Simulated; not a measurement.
AlN (rock salt), relaxed with PBEsol (plane waves, PAW): a = b = c = 4.045 Å, α = β = γ = 90.00°.

```
Quantity                         Result
-------------------------------  ------
gap (eV)                           4.55
ΔH_f (eV/atom)                    -1.36
B₀ by P(V) fit (GPa)                263
K_Hill (GPa)                        263
G_Hill (GPa)                        228
electron conductivity mass (mₑ)    0.39
Θ_D (K)                            1210
```

Q: The same phase is relaxed and computed with r²SCAN in the same code. What are the cell and these values now?

A: a = 4.038 Å, b = 4.038 Å, c = 4.038 Å, α = 90.00°, β = 90.00°, γ = 90.00°.

- gap (eV) = 5.52
- ΔH_f (eV/atom) = -1.46
- B₀ by P(V) fit (GPa) = 276
- K_Hill (GPa) = 276
- G_Hill (GPa) = 240
- electron conductivity mass (mₑ) = 0.39
- Θ_D (K) = 1230

Not the usual ambient phase: AlN, rock salt. All cells were relaxed under the symmetry of their starts (and spin orders); stability against distortions was not tested throughout.

Potentials: the later of the program's two PAW sets.

The program is a plane-wave DFT code.

Formation energies count from the lowest solids of the elements computed at the same level, not from gases.
